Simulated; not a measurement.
How much do the gradients of MgNb4VO12 depend on the method?

Cell: a Materials Project structure (computed, not necessarily an observed phase), taken as it stands.

```
Mg Nb V O
1.0
     5.28174    0.00000    0.00000
    -0.00877    5.65412    0.00000
    -0.10326   -0.59091    7.74662
Mg Nb V O
1 4 1 12
Direct
  0.49963 0.86972 0.29525
  0.00308 0.00197 0.02018
  0.50112 0.45120 0.49498
  0.00809 0.99007 0.51713
  0.50467 0.48279 0.99047
  0.00081 0.59716 0.70753
  0.28701 0.76015 0.56034
  0.13072 0.96608 0.27590
  0.30154 0.17638 0.98510
  0.17492 0.29218 0.58284
  0.79329 0.25783 0.06752
  0.40977 0.49722 0.26725
  0.63817 0.46154 0.76083
  0.19812 0.65344 0.94354
  0.78440 0.67396 0.47827
  0.69308 0.76799 0.08224
  0.91315 0.95750 0.76831
  0.67031 0.13941 0.44361
```

Sites (sets of like atoms) are named by element and the number of their first atom in this list.

First run. All values are calculated (DFT, PBE, plane waves and PAW, scalar-relativistic, collinear spin, 420 eV cutoff, Γ-centred 6×6×5 k-points, Fermi–Dirac smearing 0.05 eV), not measured. Start moments as typed (μB): 3 on each V, none on the rest.

```json
{"site": "Mg", "atom": "1", "V_zz (10²¹ V/m²)": "2.07", "η": "0.42", "m (μB)": "0.00"}
{"site": "Nb2", "atom": "2", "V_zz (10²¹ V/m²)": "2.85", "η": "0.99", "m (μB)": "0.02"}
{"site": "Nb3", "atom": "3", "V_zz (10²¹ V/m²)": "-6.10", "η": "0.15", "m (μB)": "0.04"}
{"site": "Nb4", "atom": "4", "V_zz (10²¹ V/m²)": "-5.01", "η": "0.89", "m (μB)": "0.09"}
{"site": "Nb5", "atom": "5", "V_zz (10²¹ V/m²)": "5.94", "η": "0.32", "m (μB)": "0.05"}
{"site": "V", "atom": "6", "V_zz (10²¹ V/m²)": "1.95", "η": "0.44", "m (μB)": "1.85"}
{"site": "O7", "atom": "7", "V_zz (10²¹ V/m²)": "-3.98", "η": "0.15", "m (μB)": "0.01"}
{"site": "O9", "atom": "9", "V_zz (10²¹ V/m²)": "-2.47", "η": "0.71", "m (μB)": "0.00"}
{"site": "O10", "atom": "10", "V_zz (10²¹ V/m²)": "-2.87", "η": "0.16", "m (μB)": "0.01"}
{"site": "O13", "atom": "13", "V_zz (10²¹ V/m²)": "-2.25", "η": "0.29", "m (μB)": "0.00"}
{"site": "O14", "atom": "14", "V_zz (10²¹ V/m²)": "-3.11", "η": "0.56", "m (μB)": "0.00"}
{"site": "O15", "atom": "15", "V_zz (10²¹ V/m²)": "-3.65", "η": "0.23", "m (μB)": "0.00"}
{"site": "O17", "atom": "17", "V_zz (10²¹ V/m²)": "-2.85", "η": "0.23", "m (μB)": "0.01"}
{"site": "O18", "atom": "18", "V_zz (10²¹ V/m²)": "2.53", "η": "0.98", "m (μB)": "0.01"}
```

Second run. The same atoms and settings, except that the functional is r2SCAN and the cutoff is 500 eV.

(1) Given the first result, estimate the second.

Answers

(1) 

```
site  atom   V_zz     η  change of V_zz  m (μB)
  Mg     1   2.09  0.43           +0.02    0.00
 Nb2     2  -2.79  0.98               –    0.01
 Nb3     3  -5.99  0.23           +0.11    0.04
 Nb4     4  -4.89  0.95           +0.12    0.09
 Nb5     5   6.10  0.28           +0.16    0.04
   V     6   2.52  0.30           +0.57    1.98
  O7     7  -3.90  0.27           +0.08    0.02
  O9     9  -2.56  0.80           -0.09    0.00
 O10    10  -2.83  0.42           +0.04    0.01
 O13    13  -2.23  0.16           +0.02    0.00
 O14    14  -3.07  0.33           +0.04    0.00
 O15    15  -3.65  0.29            0.00    0.01
 O17    17  -2.70  0.47           +0.15    0.01
 O18    18   2.72  0.96           +0.19    0.00
```

The largest change of V_zz along a kept axis is on V, from 1.95 to 2.52. In per cent, |V_zz| changes by +1 on Mg, -2 to +3 on Nb, -5 to +8 on O (all sites that start above 2, bar those whose gradient vanishes or changes sign or whose main axis turns by over 40°). Where |V_zz| stays above 0.1 and the axes keep their order, η moves most on O10, from 0.16 to 0.42. On Nb2 the largest principal value lies along another axis in the second run, so the two V_zz can't be compared directly. The table leaves out 4 of the 18 sites, with |V_zz| up to 3.19; their tensors move by 0.26 at most along any direction. The statements above cover all sites. The first run finds no gap above 0.1 eV, the second does.

Without spin–orbit coupling (the program notes it for Nb) the gradients can shift by some per cent, and by up to a factor of two, as the program warns. All moments are parallel here, as the start or the cell imposes; many such compounds order antiparallel, where fields and spin densities carried over to other atoms largely cancel. The magnetic order is the one that the run reached from its start moments, not necessarily the measured one.
For the first run: At this cell the PBE pressure is -5 GPa, so with PBE the cell would shrink if it were relaxed. The entry's cell may itself be off. The largest force is 0.5 eV/Å, so the atoms aren't at the calculated equilibrium and relaxing them would move these values. The run finds no gap above 0.1 eV (a metal, or nearly one), so the gradients can move by 10 % or more with the k-mesh. Semilocal functionals can leave a metal where correlation in the d or f shell opens a gap in the real compound, and that would change the values at and beside Nb and V.
For the second run: At this cell the r2SCAN pressure is -9 GPa, so with r2SCAN the cell would shrink if it were relaxed. The entry's cell may itself be off. The largest force is 0.7 eV/Å, so the atoms aren't at the calculated equilibrium and relaxing them would move these values. The program didn't check the stability of this electronic state in full, so a lower one may lie near. With a gap of 0.4 eV under a smearing of 0.05 eV the band edges are partly filled, so small gradients can hang on the smearing and the k-mesh.

Of two timed runs behind this (inputs of 18 atoms), the shorter took 6.7 min of wall time and the longer 14 min, on 2 threads of Intel Xeon Platinum 8259CL (Skylake/Cascade Lake). Launch command: `dft run input.yaml --threads 2 --pin off --max-ram 5120MiB --backend cpu --events-out ev --progress --plain --runs-dir out`. The hosts were shared, and the program was a development build.
